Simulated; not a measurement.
# HgTe under strain: Electric field gradients

The cell is a COD entry, relaxed with PBE at fixed cell and then changed (z compressed by 1 %, ions relaxed).

```yaml
crystal:
  lattice:
    - [0.00000, 3.22350, 3.19127]
    - [3.22350, 0.00000, 3.19127]
    - [3.22350, 3.22350, 0.00000]
  atoms:
    - { symbol: Hg, position: [0.00000, 0.00000, 0.00000] }
    - { symbol: Te, position: [0.25000, 0.25000, 0.25000] }
```

Sites (sets of like atoms) are named by element and the number of their first atom in this list.

Method: Kohn–Sham DFT, PBE, plane waves and PAW, scalar-relativistic, 420 eV cutoff, Γ-centred 13×13×13 k-points, Fermi–Dirac smearing 0.05 eV.

Conventions: |V_zz| ≥ |V_yy| ≥ |V_xx|, η = (V_xx − V_yy)/V_zz, C_Q = eQV_zz/h.

²⁰¹Hg: I = 3/2, Q = 387.0 mb. Quadrupole moments are those of Pyykkö's year-2017 table.

(1) What field gradients does the calculation give at each kind of site?

Answers

(1) 

| site | atoms (order as listed) | first shell | V_xx, V_yy, V_zz (10²¹ V/m²) | η | C_Q (MHz) |
| --- | --- | --- | --- | --- | --- |
| Hg | 1 | 4 Te at 2.78 Å | -0.28, -0.28, 0.57 | 0.00 | 5.30 |
| Te | 2 | 4 Hg at 2.78 Å | 0.28, 0.28, -0.56 | 0.00 | – |

An axis of threefold or higher order runs through Hg and Te, so V_zz lies along it and η is zero.

Te has no stable isotope with a ground-state quadrupole moment in the table, so no C_Q is given.

With no gap above 0.1 eV, as in a metal, the gradients can converge slowly in k. Spin–orbit coupling is left out, which by the program's warning shifts gradients at and beside heavy atoms such as Hg by some per cent, and by up to a factor of two. Semilocal functionals make gaps too small and can close them, so the real compound need not be a metal.

Cost: the run behind this (2 atoms in its input) took 19 s (wall time) on one thread of AMD EPYC 9R14 (Zen 4), with a peak memory of 0.67 GiB. Command: `dft run input.yaml --threads 1 --pin off --max-ram 3072MiB --backend cpu --events-out ev --progress --plain --runs-dir out`. The host was shared, so the time is rough. The program was a development build.
